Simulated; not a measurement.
Relaxed-ion elastic tensor of Nb2O5 in space group C2/c (No. 15; Nb on 8f, O on 8f, O on 4e, O on 8f) in GPa (Voigt order), plane-wave PAW PBEsol; density 5.25 g/cm³, 12.00 Å³ per atom.

|  | 1 | 2 | 3 | 4 | 5 | 6 |
|---|---|---|---|---|---|---|
| 1 | 283 | 92.7 | 79.8 | 0.0 | -25.7 | 0.0 |
| 2 | 92.7 | 194 | 75.3 | 0.0 | -22.0 | 0.0 |
| 3 | 79.8 | 75.3 | 167 | 0.0 | -30.7 | 0.0 |
| 4 | 0.0 | 0.0 | 0.0 | 85.9 | 0.0 | -11.8 |
| 5 | -25.7 | -22.0 | -30.7 | 0.0 | 47.9 | 0.0 |
| 6 | 0.0 | 0.0 | 0.0 | -11.8 | 0.0 | 51.6 |

Task: Is the crystal mechanically stable?

Result: Yes: the smallest eigenvalue of C is 40.2 GPa.

Task: Work out the Voigt, Reuss and Hill averages.

Result: K_V = 127, K_R = 105, K_H = 116; G_V = 63.5, G_R = 56.3, G_H = 59.9 GPa.

Task: Give Young's modulus, Poisson's ratio, Pugh's ratio and the universal anisotropy index.

Result: E = 9KG/(3K + G) = 153 GPa; ν = 0.28; K/G = 1.93 (ductile by the Pugh limit of 1.75); A_U = 5G_V/G_R + K_V/K_R − 6 = 0.85.

Task: Estimate the sound speeds and the Debye temperature.

Result: v_l = √((K + 4G/3)/ρ) = 6100 m/s, v_t = √(G/ρ) = 3380 m/s, mean 3760 m/s; Θ = (h/k)(3n/4πV)^(1/3) v_m = 489 K.

Task: Solve the Christoffel equation for the three sound speeds along x, y, z.

Result: Eigenvalues of C_ijkl n_j n_l equal ρv². In km/s, slowest first: x 2.93, 3.13, 7.38; y 3.02, 4.13, 6.08; z 2.78, 4.04, 5.77.

Task: How much does each axis shrink under pressure?

Result: Linear compressibilities β_i = Σ_j S_ij (j = 1 to 3): x 1.7, y 3.1, z 4.8 per TPa.

The first step of the workflow began from a Materials Project structure, measured or hypothetical; the Crystallography Open Database files this formula in space group No. 15, but the cells were not matched. Its standing as an ambient phase is unchecked. The cell was relaxed with PBEsol under the symmetry of its start; its stability against distortions is not shown here. No spin polarisation was allowed.

Potentials: the later of the program's two PAW sets.
